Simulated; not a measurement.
CuF:
```xyz
2
Lattice="0.0000 2.3330 2.3330 2.3330 0.0000 2.3330 2.3330 2.3330 0.0000" Properties=species:S:1:pos:R:3 pbc="T T T"
Cu     0.0000     0.0000     0.0000
F      3.4994     3.4994     3.4994
```

This is the LDA-relaxed structure.

Q: All from DFT-LDA with PAW potentials, unless another level is named. Predict the highest zone-centre frequency.

A: 141 cm^-1.

Q: What about the bulk modulus (Birch–Murnaghan fit)?

A: 91.9 GPa.

Space group F-43m (zinc blende). The workflow started from an entry of the Crystallography Open Database (COD). Its standing as an ambient phase is unchecked. The LDA relaxation kept the symmetry of its start. At this level the phase is mechanically unstable. The run is not spin-polarised. The volume moved by 32 % from the start of the relaxation. No Hubbard U is applied. As this level gives no gap, phonon frequencies hold no LO–TO term and depend on the k-mesh and smearing (Fermi–Dirac, 0.1 eV here).

Potentials: the later of the program's two PAW sets.
